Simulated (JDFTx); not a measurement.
```yaml
surface: LiTl(100), Tl outermost, slab composition Li2Tl3
bulk: LiTl, Pm-3m, lattice of mp-934 (not re-optimised)
slab: 5 atoms in 5 planes, 1x1, 6.9 Å between the outermost planes
in-plane cell: 3.440 × 3.440 Å, 11.83 Å²
cell_height: 22.9 Å
sampling: 6×6×1 k mesh, Fermi smearing 0.01 Ha, no spin polarisation
```

Whether this polymorph is the ambient one wasn't checked.

Level of theory: PBE, GBRV ultrasoft potentials, plane waves to 20/100 Ha; code: JDFTx (a modified build). Vacuum. The outer atoms relax from bulk positions, keeping the cell's symmetry; the lattice is not PBE's own optimum in this code, and that strain can shift the moves by a few hundredths of an ångström. Input:

```
lattice \
  6.5002421290 0.0000000000 0.0000000000 \
  0.0000000000 6.5002421290 0.0000000000 \
  0.0000000000 0.0000000000 43.2747282539
coords-type Lattice
ion Li 0.0000000000 0.0000000000 -0.0751043670 0
ion Li 0.0000000000 0.0000000000 0.0751043670 0
ion Tl 0.5000000000 0.5000000000 -0.1502087340 1
ion Tl 0.5000000000 0.5000000000 0.0000000000 0
ion Tl 0.5000000000 0.5000000000 0.1502087340 1
ion-species pseudo/li_pbe_v1.4.upf
ion-species pseudo/tl_pbe_v1.2.upf
elec-cutoff 20 100
elec-ex-corr gga-PBE
coulomb-interaction Slab 001
coulomb-truncation-embed 0 0 0
kpoint-folding 6 6 1
elec-smearing Fermi 0.01
lcao-params 10
elec-n-bands 34
electronic-scf nIterations 100 energyDiffThreshold 1e-07
ionic-minimize nIterations 10 energyDiffThreshold 1e-5 knormThreshold 4e-4
dump-name vac.$VAR
dump End State Ecomponents EigStats BandEigs Forces ElecDensity IonicPositions Fillings Kpoints Dtot
```

Problem. How far do the free atoms of the upper face move along the normal, and how much energy is released?

Solution. Tl (atom 5) 0.22 Å (positive: outward). The free energy falls by 0.039 eV per cell, 27 mJ/m².
